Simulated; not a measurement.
ZrSiO$_{4}$ (zircon type, space group I4_1/amd)

```yaml
crystal:
  lattice:
    - [-3.31158, 3.31158, 2.99453]
    - [3.31158, -3.31158, 2.99453]
    - [3.31158, 3.31158, -2.99453]
  atoms:
    - { symbol: O, position: [0.13685, 0.32089, 0.81595] }
    - { symbol: O, position: [0.61315, 0.92911, 0.68405] }
    - { symbol: O, position: [0.24506, 0.92911, 0.31595] }
    - { symbol: O, position: [0.50494, 0.32089, 0.18405] }
    - { symbol: O, position: [0.67911, 0.86315, 0.18405] }
    - { symbol: O, position: [0.07089, 0.75494, 0.68405] }
    - { symbol: O, position: [0.07089, 0.38685, 0.31595] }
    - { symbol: O, position: [0.67911, 0.49506, 0.81595] }
    - { symbol: Si, position: [0.50000, 0.50000, 0.00000] }
    - { symbol: Si, position: [0.25000, 0.75000, 0.50000] }
    - { symbol: Zr, position: [0.75000, 0.25000, 0.50000] }
    - { symbol: Zr, position: [0.00000, 0.00000, 0.00000] }
```

This relaxed cell (volume V₀) is scaled evenly in all directions, its shape held. The atoms relax within the cell's symmetry.

The numbers are results of r2SCAN (plane waves to 500 eV, PAW, scalar-relativistic), not measurements. k mesh 6×6×6 (Γ-centred), Fermi-Dirac smearing 0.05 eV. Energies are smeared free energies. Compression counts positive. The PAW data are the program's earlier set. ZrSiO4 is run without spin polarisation. ZrSiO4 was relaxed with its symmetry unable to fall. The zero of ΔE is the relaxed starting cell.

```json
[
 {"V (Å³/cell)": "110.34", "P (GPa)": "58.3", "ΔE (kJ/mol of atoms)": "26.38"},
 {"V (Å³/cell)": "113.84", "P (GPa)": "44.8", "ΔE (kJ/mol of atoms)": "17.34"},
 {"V (Å³/cell)": "117.35", "P (GPa)": "33.1", "ΔE (kJ/mol of atoms)": "10.52"},
 {"V (Å³/cell)": "120.85", "P (GPa)": "23.0", "ΔE (kJ/mol of atoms)": "5.62"},
 {"V (Å³/cell)": "124.35", "P (GPa)": "14.2", "ΔE (kJ/mol of atoms)": "___"},
 {"V (Å³/cell)": "127.86", "P (GPa)": "6.6", "ΔE (kJ/mol of atoms)": "0.56"},
 {"V (Å³/cell)": "131.36", "P (GPa)": "0.0", "ΔE (kJ/mol of atoms)": "0.00"},
 {"V (Å³/cell)": "134.86", "P (GPa)": "-5.7", "ΔE (kJ/mol of atoms)": "0.51"},
 {"V (Å³/cell)": "138.36", "P (GPa)": "-10.6", "ΔE (kJ/mol of atoms)": "1.96"},
 {"V (Å³/cell)": "141.87", "P (GPa)": "-14.9", "ΔE (kJ/mol of atoms)": "4.20"},
 {"V (Å³/cell)": "145.37", "P (GPa)": "-18.5", "ΔE (kJ/mol of atoms)": "7.14"},
 {"V (Å³/cell)": "148.87", "P (GPa)": "-21.6", "ΔE (kJ/mol of atoms)": "___"},
 {"V (Å³/cell)": "152.38", "P (GPa)": "-24.3", "ΔE (kJ/mol of atoms)": "___"}
]
```

Q: Some entries are withheld; supply them.

A: 
- 124.35, ΔE (kJ/mol of atoms): 2.37
- 148.87, ΔE (kJ/mol of atoms): 10.68
- 152.38, ΔE (kJ/mol of atoms): 14.73

(Under strain, the slope of the energy per volume gives the stress and its curvature an elastic modulus.)
